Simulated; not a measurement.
**Data sheet: SiRu (DFT)**

SiRu:
```yaml
crystal:
  lattice:
    - [2.91398, 0.00000, 0.00000]
    - [0.00000, 2.91398, 0.00000]
    - [0.00000, 0.00000, 2.91398]
  atoms:
    - { symbol: Si, position: [0.50000, 0.50000, 0.50000] }
    - { symbol: Ru, position: [0.00000, 0.00000, 0.00000] }
```

Space group Pm-3m (No. 221), CsCl type; conventional cell a = 2.914 Å, b = 2.914 Å, c = 2.914 Å, α = 90.00°, β = 90.00°, γ = 90.00°.

Method: DFT-r²SCAN with PAW potentials. Geometry: relaxed at this level of theory. Other levels are named where they apply.

### Cell and energy

| Quantity | Result |
|---|---|
| Volume per atom | 12.37 Å³ |
| Density | 8.67 g/cm³ |
| Formation energy from the elements (no fitted shifts) | -0.65 eV/atom |

### Electronic structure

| Item | Result |
|---|---|
| Electronic character | metallic (no gap) |
| Density of states at the Fermi level | 0.10 states/eV per atom (mean over ±0.08 eV) |
| Gap with spin–orbit coupling | none (metallic) |

### Mechanics

| Property | Result |
|---|---|
| Bulk modulus (Birch–Murnaghan fit) | 281 GPa |
| Pressure derivative B′ | 4.7 |
| Elastic constants (relaxed ions, GPa) | C11 = 548, C12 = 147, C44 = 84.0 |
| Mechanical stability | stable (all eigenvalues of C positive) |
| Hill bulk and shear moduli | 280 and 120 GPa |
| Young's modulus | 315 GPa |
| Poisson's ratio | 0.31 |
| Debye temperature from the elastic constants | 536 K |

### Phonons

| Item | Result |
|---|---|
| Highest zone-centre frequency | 237 cm^-1 |
| Zone-centre stability | no imaginary mode at Γ |

### Charges

| Quantity | Value |
|---|---|
| Bader charges | Si +0.77, Ru -0.77 e |

The first step of the workflow began from a Materials Project structure, measured or hypothetical; the Crystallography Open Database copy checked does not list it. Whether it is the stable phase at ambient conditions was not checked. The r²SCAN relaxation kept the symmetry of its start. The run is not spin-polarised. As this level gives no gap, shear constants depend on the k-mesh and smearing (Fermi–Dirac, 0.1 eV here). As this level gives no gap, phonon frequencies hold no LO–TO term and depend on the k-mesh and smearing (Fermi–Dirac, 0.1 eV here). The references are the lowest solids computed at this level, not always the standard phases. Spin–orbit coupling is left out wherever it is not named.

Potentials: the earlier of the program's two PAW sets. The files were generated under PBE; for other functionals the program regenerates the frozen cores, and for LDA and PBEsol the local potential too.
